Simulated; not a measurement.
Relaxed polymorphs of InSb. These are r2SCAN (plane waves to 500 eV, PAW, scalar-relativistic) values and carry that method's errors. One row is withheld; estimate it from its structure type, its coordination and the trend of the others.

| structure | coordination | E − E(first row) (eV/atom) | V (Å³/atom) | gap (eV, no SOC) |
|---|---|---|---|---|
| F-43m, cF8, zinc blende type | In 4 (tetrahedral), Sb 4 (tetrahedral) | 0.00 | 35.24 | 0.02 |
| P6₃/mmc, hP12, AFLOW prototype AB_hP12_194_af_bf (as in MoC) | – | 0.23 | 28.64 | 0.00 |
| P6₃mc, hP4, wurtzite type | In 4 (tetrahedral), Sb 4 (tetrahedral) | 0.01 | 35.22 | 0.06 |
| P6₃mc, hP8, AFLOW prototype AB_hP8_186_ab_ab (B5, as in SiC) | – | 0.00 | 35.23 | 0.04 |
| Fm-3m, cF8, rock salt type | In 6 (octahedral), Sb 6 (octahedral) | 0.20 | 28.20 | 0.00 |
| P6₃/mmc, hP4, NiAs type | In 6 (octahedral), Sb 6 (trigonal prismatic) | 0.23 | 28.53 | 0.00 |
| P6₂22, hP6 | – | 0.13 | 31.59 | 0.00 |
| P6₃/mmc, hP8, AFLOW prototype AB_hP8_194_ad_f (B_i, as in TiAs) | – | ___ | ___ | ___ |

### Question
What belongs in the gaps?

### Answer

- P6₃/mmc, hP8, AFLOW prototype AB_hP8_194_ad_f (B_i, as in TiAs), E − E(first row) (eV/atom): 0.22
- P6₃/mmc, hP8, AFLOW prototype AB_hP8_194_ad_f (B_i, as in TiAs), V (Å³/atom): 28.40
- P6₃/mmc, hP8, AFLOW prototype AB_hP8_194_ad_f (B_i, as in TiAs), gap (eV, no SOC): 0.00

The withheld cell: P6₃/mmc (No. 194), hP8, AFLOW prototype AB_hP8_194_ad_f (B_i, as in TiAs); a = b = 4.2395 Å, c = 14.5981 Å, α = β = 90.00°, γ = 120.00°; In 4f (0.333, 0.667, 0.124); Sb 2a (0.000, 0.000, 0.000); Sb 2d (0.667, 0.333, 0.250). Coordination numbers (neighbours up to the widest gap in distance over summed covalent radii, below 1.35; n+m marks a second, longer set; metal–metal contacts left out).

 1 generated cell of layers, chains or molecules, poorly bound without dispersion, is left out. Each run could gain symmetry but not lose that of its start, so entries can be saddle points. From databases, or of a type measured for this composition: F-43m, cF8, zinc blende type; the others are generated cells (placed on structure types, drawn at random, substituted or restacked) that were not matched to a known phase here. Energies are at zero temperature and pressure, without zero-point motion. No spin polarisation in the result. Spin-orbit coupling is missing; with elements this heavy it can move band edges by tenths of an eV or more.
